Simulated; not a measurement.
Starting structure of a cell relaxation (symmetry kept):

```
CELL_PARAMETERS angstrom
1.95328 -7.46077 0.00000
1.95328 7.46077 0.00000
0.00000 0.00000 3.82888
ATOMIC_POSITIONS crystal
Sc 0.89897 0.10103 0.75000
Sc 0.10103 0.89897 0.25000
Ge 0.55878 0.44122 0.75000
Ge 0.44122 0.55878 0.25000
Ge 0.25057 0.74943 0.75000
Ge 0.74943 0.25057 0.25000
```

These are results of an electronic-structure code, DFT PBE+D3(BJ), scalar-relativistic, plane waves, PAW, not measurements.

Plane waves to 420 eV, a k mesh through Γ of 10×10×10 on the computed 6-atom cell and Gaussian smearing (0.10 eV); no spin polarisation.

What does it relax to?

The volume goes down by 0.83 Å³/atom to 17.77 Å³/atom, and the energy falls by 9.7 meV/atom. Final structure:
```
CELL_PARAMETERS angstrom
1.92943 -7.30162 0.00000
1.92943 7.30162 0.00000
0.00000 0.00000 3.78387
ATOMIC_POSITIONS crystal
Sc 0.89946 0.10054 0.75000
Sc 0.10054 0.89946 0.25000
Ge 0.55986 0.44014 0.75000
Ge 0.44014 0.55986 0.25000
Ge 0.25044 0.74956 0.75000
Ge 0.74956 0.25044 0.25000
```

Cost: 1 run of about 4.8 core-minutes, on Arm Neoverse V2 (shared hosts).